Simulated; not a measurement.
ZrO$_{2}$:
```
CELL_PARAMETERS angstrom
      3.58447     0.00000     0.00000
      0.00000     3.58447     0.00000
      0.00000     0.00000     5.17879
ATOMIC_POSITIONS crystal
  Zr 0.00000 0.00000 0.00000
  Zr 0.50000 0.50000 0.50000
  O  0.00000 0.50000 0.29885
  O  0.00000 0.50000 0.79885
  O  0.50000 0.00000 0.20115
  O  0.50000 0.00000 0.70115
```

Tensor components refer to the Cartesian frame of this cell.

### Question
Give the high-frequency dielectric tensor and the Born effective charge tensors of the independent atoms from DFPT, PBEsol in a plane-wave PAW code.

### Answer

ε∞:
```
5.79  0.00  0.00
0.00  5.79  0.00
0.00  0.00  5.17
```
Z* of atom 1 (Zr), rows: field, columns: displacement, in e:
```
5.76  0.00  0.00
0.00  5.76  0.00
0.00  0.00  4.96
```
Z* of atom 3 (O), rows: field, columns: displacement, in e:
```
-3.65   0.00   0.00
 0.00  -2.11   0.00
 0.00   0.00  -2.48
```

Space group P4_2/nmc. This is a known high-temperature phase of the composition, computed here at zero pressure and temperature. Symmetry was held in the PBEsol relaxation; its stability against distortions is not shown here. No spin polarisation was allowed. Scalar-relativistic: spin–orbit coupling is off unless named, which matters more the heavier the elements.

Potentials: the earlier of the program's two PAW sets. The files were generated under PBE; for other functionals the program regenerates the frozen cores, and for LDA and PBEsol the local potential too.
